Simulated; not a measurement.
Input:

AgI:
```cif
data_AgI
_chemical_formula_sum 'Ag1 I1'
_space_group_name_H-M_alt 'P 1'
_space_group_IT_number 1
_cell_length_a 4.64967
_cell_length_b 4.64967
_cell_length_c 4.64967
_cell_angle_alpha 60.000
_cell_angle_beta 60.000
_cell_angle_gamma 60.000
loop_
_space_group_symop_operation_xyz
  'x, y, z'
loop_
_atom_site_label
_atom_site_type_symbol
_atom_site_fract_x
_atom_site_fract_y
_atom_site_fract_z
_atom_site_occupancy
Ag1 Ag 0.00000 0.00000 0.00000 1
I1 I 0.25000 0.25000 0.25000 1
```

This is the r²SCAN-relaxed structure.

Task: All from plane-wave PAW r²SCAN, unless another level is named. Give the Born charges (a third of the trace).

Result: Ag +1.23, I -1.23 e.

Task: Give the largest static χ(2) component.

Result: 14 pm/V.

Task: Give the Bader charges.

Result: Ag +0.35, I -0.35 e.

Task: Predict the static dielectric constant ε0 (ions relaxed, cell fixed).

Result: 6.56.

Space group F-43m (zinc blende). The cell was relaxed with r²SCAN under the symmetry of its start. No spin polarisation was allowed. Scalar-relativistic: spin–orbit coupling is off unless named, which matters more the heavier the elements.

Potentials: the earlier of the program's two PAW sets.
